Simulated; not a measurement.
Geometry optimisation: input, command and trajectory.

```yaml
crystal:
  lattice:
    - [-1.6522671782, 1.6522671782, 4.0532179215]
    - [1.6522671782, -1.6522671782, 4.0532179215]
    - [1.6522671782, 1.6522671782, -4.0532179215]
  atoms:
    - { symbol: Zn, position: [0.665, 0.665, 0.0] }
    - { symbol: Zn, position: [0.335, 0.335, 0.0] }
    - { symbol: Ge, position: [0.0, 0.0, 0.0] }
basis:
  ecutwfc: 420
kpoints:
  mp_grid: { grid: [8, 8, 8] }
hamiltonian:
  xc: pbe
scf:
  occupations: { method: gaussian, width: 0.1 }
  lower_state_search: "off"
output:
  forces: true
  stress: true
  eigenvalues: true
relax:
  adjacent_minimum: "off"
  f_tol: 0.04
  max_steps: 70
  cell: { stress_tol: 0.4 }
```

```bash
dft run input.yaml --threads 1 --pin off --max-ram 2560MiB --backend cpu --events-out ev --progress --plain --runs-dir out
```

These are results of an electronic-structure code, DFT PBE, scalar-relativistic, plane waves, PAW, not measurements.

Of 8 frames 8 are shown, positions in Å and forces in eV/Å; the SCF threshold varies from step to step. Steps run on the plane waves of an earlier cell, with a Pulay correction in the pressure. The basis is chosen afresh for the last frame, the zero of the energies, and at times for earlier ones too; energy and pressure step there, also at an unchanged geometry. Here that happened at step 8 (-3 meV/atom, 0.3 GPa); the frames before carry an error of that size. The mark taken_back stands on steps that the optimiser undid.

```xyz
3
Lattice="-1.6523 1.6523 4.0532 1.6523 -1.6523 4.0532 1.6523 1.6523 -4.0532" Properties=species:S:1:pos:R:3:forces:R:3 pbc="T T T" step=1 free_energy_over_end_meV_per_atom=108.36 pressure_GPa=13.58
Zn    0.0000    0.0000    5.3908    0.0000    0.0000    0.1001
Zn    0.0000    0.0000    2.7157    0.0000    0.0000   -0.1001
Ge    0.0000    0.0000    0.0000    0.0000    0.0000    0.0000
3
Lattice="-1.7329 1.7329 4.1130 1.7329 -1.7329 4.1130 1.7329 1.7329 -4.1130" Properties=species:S:1:pos:R:3:forces:R:3 pbc="T T T" step=2 free_energy_over_end_meV_per_atom=20.36 pressure_GPa=2.64
Zn    0.0000    0.0000    5.4730    0.0000    0.0000    0.0093
Zn    0.0000    0.0000    2.7530    0.0000    0.0000   -0.0093
Ge    0.0000    0.0000    0.0000    0.0000    0.0000    0.0000
3
Lattice="-1.7642 1.7642 4.0962 1.7642 -1.7642 4.0962 1.7642 1.7642 -4.0962" Properties=species:S:1:pos:R:3:forces:R:3 pbc="T T T" step=3 free_energy_over_end_meV_per_atom=11.63 pressure_GPa=0.37
Zn    0.0000    0.0000    5.4503    0.0000    0.0000   -0.0185
Zn    0.0000    0.0000    2.7421    0.0000    0.0000    0.0185
Ge    0.0000    0.0000    0.0000    0.0000    0.0000    0.0000
3
Lattice="-1.7957 1.7957 4.0356 1.7957 -1.7957 4.0356 1.7957 1.7957 -4.0356" Properties=species:S:1:pos:R:3:forces:R:3 pbc="T T T" step=4 free_energy_over_end_meV_per_atom=5.47 pressure_GPa=-0.99
Zn    0.0000    0.0000    5.3664    0.0000    0.0000   -0.0278
Zn    0.0000    0.0000    2.7048    0.0000    0.0000    0.0278
Ge    0.0000    0.0000    0.0000    0.0000    0.0000    0.0000
3
Lattice="-1.8251 1.8251 3.9378 1.8251 -1.8251 3.9378 1.8251 1.8251 -3.9378" Properties=species:S:1:pos:R:3:forces:R:3 pbc="T T T" step=5 free_energy_over_end_meV_per_atom=5.96 pressure_GPa=-1.22 taken_back
Zn    0.0000    0.0000    5.2298    0.0000    0.0000    0.0151
Zn    0.0000    0.0000    2.6457    0.0000    0.0000   -0.0151
Ge    0.0000    0.0000    0.0000    0.0000    0.0000    0.0000
3
Lattice="-1.8025 1.8025 3.9880 1.8025 -1.8025 3.9880 1.8025 1.8025 -3.9880" Properties=species:S:1:pos:R:3:forces:R:3 pbc="T T T" step=6 free_energy_over_end_meV_per_atom=3.41 pressure_GPa=-0.59
Zn    0.0000    0.0000    5.2997    0.0000    0.0000   -0.0053
Zn    0.0000    0.0000    2.6762    0.0000    0.0000    0.0053
Ge    0.0000    0.0000    0.0000    0.0000    0.0000    0.0000
3
Lattice="-1.8020 1.8020 3.9621 1.8020 -1.8020 3.9621 1.8020 1.8020 -3.9621" Properties=species:S:1:pos:R:3:forces:R:3 pbc="T T T" step=7 free_energy_over_end_meV_per_atom=2.94 pressure_GPa=-0.07
Zn    0.0000    0.0000    5.2669    0.0000    0.0000   -0.0154
Zn    0.0000    0.0000    2.6574    0.0000    0.0000    0.0154
Ge    0.0000    0.0000    0.0000    0.0000    0.0000    0.0000
3
Lattice="-1.8020 1.8020 3.9621 1.8020 -1.8020 3.9621 1.8020 1.8020 -3.9621" Properties=species:S:1:pos:R:3:forces:R:3 pbc="T T T" step=8 free_energy_over_end_meV_per_atom=0.00 pressure_GPa=0.19
Zn    0.0000    0.0000    5.2669    0.0000    0.0000   -0.0153
Zn    0.0000    0.0000    2.6574    0.0000    0.0000    0.0153
Ge    0.0000    0.0000    0.0000    0.0000    0.0000    0.0000
```

The start puts this composition into another compound's structure type, which needn't suit it. At the end the space group is I4/mmm (tolerance 0.05 Å).


The k mesh is coarse.

Cost: a run of the PBE cell relaxation behind this (3 atoms in its input) needed 35 s on one thread of Arm Neoverse V2, with a peak memory of 0.36 GiB. The host was shared, and the program was a development build.
